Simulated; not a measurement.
SiRu:
```
CELL_PARAMETERS angstrom
      4.68961     0.00000     0.00000
      0.00000     4.68961     0.00000
      0.00000     0.00000     4.68961
ATOMIC_POSITIONS crystal
  Ru 0.13109 0.13109 0.13109
  Ru 0.63109 0.36891 0.86891
  Ru 0.86891 0.63109 0.36891
  Ru 0.36891 0.86891 0.63109
  Si 0.83825 0.83825 0.83825
  Si 0.33825 0.66175 0.16175
  Si 0.16175 0.33825 0.66175
  Si 0.66175 0.16175 0.33825
```

Relaxed with PBEsol. Special points in fractions of this cell's reciprocal vectors: Γ (0.000, 0.000, 0.000); X (0.000, 0.500, 0.000); M (0.500, 0.500, 0.000); R (0.500, 0.500, 0.500); X1 (0.500, 0.000, 0.000).

### Question
List the band energies nearest the valence-band maximum at these points for PBEsol (plane waves, PAW).

### Answer
In eV from the valence-band maximum; about four levels below and three above (degenerate sets whole), none deeper than 8.9 eV; points with the same levels are listed once.

```tsv
k	below	above
Γ	-0.47 -0.47 -0.47 -0.29 -0.29	1.07 1.07 1.07
X	-0.89 -0.89 -0.13 -0.13	0.31 0.31 2.32 2.32
M	-1.69 -1.69 -0.84 -0.84	1.06 1.06 1.54 1.54
R	-1.08 -1.08 -1.08 -1.08	0.71 0.71 0.71 0.71
```

Space group P2_13. The cell was relaxed with PBEsol under the symmetry of its start. The run is not spin-polarised. Spin–orbit coupling is left out wherever it is not named.

Potentials: the later of the program's two PAW sets.
